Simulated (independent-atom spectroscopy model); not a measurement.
BaBAsO₅: electron backscattering and penetration

Material: BaBAsO₅, density 4.373 g/cm³ (from a DFT-relaxed cell). Monte Carlo simulation with 6000 electron tracks, free-atom Dirac elastic cross sections and the Joy-Luo stopping power; no straggling, secondaries or channelling.

Beam tilt 70° from the normal.

```
beam (keV)  backscatter coefficient  mean exit energy / beam energy  depth holding 99 % of tracks (nm)  median deposition depth (nm)  radius holding 90 % of exits (nm)
         2                     0.52                            0.74                                 47                           9.4                                 33
         5                     0.55                            0.78                                190                            44                                130
        10                     0.56                            0.80                                590                           140                                370
```

Run: 0.49 s of CPU time on 1 thread of Intel(R) Xeon(R) Processor @ 2.60GHz (shared host), peak memory 0.87 GiB.
